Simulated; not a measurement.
A starting guess for AgBr:

```
CELL_PARAMETERS angstrom
      0.00000     2.88605     2.88605
      2.88605     0.00000     2.88605
      2.88605     2.88605     0.00000
ATOMIC_POSITIONS crystal
  Ag 0.50000 0.50000 0.50000
  Br 0.00000 0.00000 0.00000
```

Q: What pressure does the unnamed program at the PBEsol level (PAW) find here?

A: -2.3 GPa.

Q: Cell and atoms are relaxed under the start's symmetry. What changes?

A: The volume shrinks by 5.0 % and the energy changes by -9 meV/atom; space group Fm-3m. Structure at the end of this first relaxation, on a coarse k-mesh:
```
CELL_PARAMETERS angstrom
      0.00000     2.83716     2.83716
      2.83716     0.00000     2.83716
      2.83716     2.83716     0.00000
ATOMIC_POSITIONS crystal
  Ag 0.50000 0.50000 0.50000
  Br 0.00000 0.00000 0.00000
```

Symmetry was held in the PBEsol relaxation. No spin polarisation was allowed.

Potentials: the later of the program's two PAW sets.
